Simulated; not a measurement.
Values for one crystal, relaxed and computed with PBEsol (plane waves, PAW); other levels are named.

```yaml
volume_per_atom: 10.27 Å³
electronic_character: metallic (no gap)
Density of states at the Fermi level: 0.88 states/eV per atom (mean over ±0.08 eV)
Formation energy from the elements (no fitted shifts): -28 kJ/mol of atoms
Pressure derivative B′: 5.4
Bulk modulus (Birch–Murnaghan fit): 262 GPa
```

**Question.** Which compound is it?
A. SiMo2N, P6_3/mmc (Si on 2d, Mo on 4f, N on 2a)
B. Zn3GaNO3, P3m1 (Pearson symbol hP8)
C. W2N, anti-CdI2 type
D. Mn3GeN, anti-perovskite

**Answer.** D, Mn3GeN, anti-perovskite

Space group Pm-3m (anti-perovskite). The start of the workflow was typed in or built on a structure type; neither database checked (COD, Materials Project) lists it. Whether it is the stable phase at ambient conditions was not checked. The cell was relaxed with PBEsol under the symmetry of its start; whether a distortion lowers the energy is not shown. The final state is ferromagnetic, chosen from 4 collinear starts compared on coarse meshes (ties went to the first, and starts can fall back to one state), not a proven ground state. The volume moved by -16 % from the start of the relaxation. No Hubbard U is applied. The references are the lowest solids computed at this level, not always the standard phases (solids in place of the gases). Scalar-relativistic: spin–orbit coupling is off unless named, which matters more the heavier the elements.

Potentials: the earlier of the program's two PAW sets. The files were generated under PBE; for other functionals the program regenerates the frozen cores, and for LDA and PBEsol the local potential too.
